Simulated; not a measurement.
MgS:
```
CELL_PARAMETERS angstrom
      0.00000     2.79684     2.79684
      2.79684     0.00000     2.79684
      2.79684     2.79684     0.00000
ATOMIC_POSITIONS crystal
  S  0.75000 0.75000 0.75000
  Mg 0.00000 0.00000 0.00000
```

Cartesian axes are those of the cell as given.

Question: Give the high-frequency dielectric tensor and the Born effective charge tensors of the independent atoms from DFPT, LDA (plane waves, PAW).

Answer: 
ε∞:
```
4.19  0.00  0.00
0.00  4.19  0.00
0.00  0.00  4.19
```
Z* of atom 1 (S), rows: field, columns: displacement, in e:
```
-1.87   0.00   0.00
 0.00  -1.87   0.00
 0.00   0.00  -1.87
```
Z* of atom 2 (Mg), rows: field, columns: displacement, in e:
```
1.87  0.00  0.00
0.00  1.87  0.00
0.00  0.00  1.87
```

Space group F-43m (zinc blende). The cell is a constructed one: a structure type filled with these elements; the Crystallography Open Database copy checked does not list it. COD files the formula under space group No. 225, so this cell is another polymorph or a model. Its standing as an ambient phase is unchecked. The LDA relaxation kept the symmetry of its start; phonons on a q-mesh show no instability.

Potentials: the later of the program's two PAW sets.
